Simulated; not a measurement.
Input:

AgW:
```xyz
2
Lattice="3.1762 0.0000 0.0000 0.0000 3.1762 0.0000 0.0000 0.0000 3.1762" Properties=species:S:1:pos:R:3 pbc="T T T"
Ag     0.0000     0.0000     0.0000
W      1.5881     1.5881     1.5881
```

This is the PBEsol-relaxed structure.

### Question
All from the unnamed program at the PBEsol level (PAW), unless another level is named. Give the highest zone-centre frequency.

### Answer
159 cm⁻¹.

### Question
What about the bulk modulus (Birch–Murnaghan fit)?

### Answer
225 GPa.

### Question
Give the elastic constants (relaxed ions, GPa).

### Answer
C11 = 78.2, C12 = 298, C44 = 146.

Space group Pm-3m (CsCl type). The start of the workflow was typed in or built on a structure type; neither database checked (COD, Materials Project) lists it. Its standing as an ambient phase is unchecked. The cell was relaxed with PBEsol under the symmetry of its start. At this level the phase is mechanically unstable. No spin polarisation was allowed. Its formation energy is positive at this level, so the cell may be metastable or incomplete. As this level gives no gap, shear constants depend on the k-mesh and smearing (Fermi–Dirac, 0.1 eV here). As this level gives no gap, phonon frequencies hold no LO–TO term and depend on the k-mesh and smearing (Fermi–Dirac, 0.1 eV here). Spin–orbit coupling is left out wherever it is not named.

Potentials: the earlier of the program's two PAW sets. The files were generated under PBE; for other functionals the program regenerates the frozen cores, and for LDA and PBEsol the local potential too.
